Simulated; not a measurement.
# Is this Sn2Bi2O stable against decomposition?

These are results of DFT PBE, scalar-relativistic, plane waves, PAW, not measurements. All cells share a 420 eV cutoff and Γ-centred k meshes spaced about 0.3 Å⁻¹ or finer (0.25 for metals, 2π included). No spin polarisation.

The zero of energy is the elements' standard structures at the same level (O₂ as a molecule); no fitted shifts are applied. The references include grey tin.

Temperature and zero-point effects are left out. Weakly bound directions are ill-defined at this level, which has no dispersion term (SnO P4/nmm). Spin–orbit coupling, which can matter for Bi, is left out.

The competitors are the elements and 15 reference phases of this chemical system (from databases or known types, among them Bi13O20, Bi2O3, Bi2O5, Bi3O2, Bi4O7, BiO2, Sn2O, Sn3Bi), relaxed at the same level; other known phases may be missing.


```yaml
crystal:
  lattice:
    - [4.92332, -2.57644, 0.00000]
    - [4.92332, 2.57644, 0.00000]
    - [-3.00533, 0.00000, 6.75661]
  atoms:
    - { symbol: Sn, position: [0.20268, 0.20268, 0.56079] }
    - { symbol: Sn, position: [0.77400, 0.77400, 0.40961] }
    - { symbol: Bi, position: [0.36306, 0.36306, 0.00248] }
    - { symbol: Bi, position: [0.67710, 0.67710, 0.96982] }
    - { symbol: O, position: [0.99696, 0.99696, 0.55730] }
```

Q: Into what would it decompose?

A: Its formation energy is -0.305 eV/atom. The lowest competing mixture at this composition is this:

| phase | space group | source | share of atoms | ΔE_f (eV/atom) |
| --- | --- | --- | --- | --- |
| Sn | - | element | 0.2000 | 0.000 |
| Bi | - | element | 0.4000 | 0.000 |
| SnO | P4/nmm (No. 129) | COD | 0.4000 | -1.261 |

The mixture lies at -0.504 eV/atom, and the candidate lies 199 meV/atom above it. The candidate matches no cell in the subsets of the Crystallography Open Database and the Materials Project at hand. It is metastable at best. Phonons aren't part of this comparison.
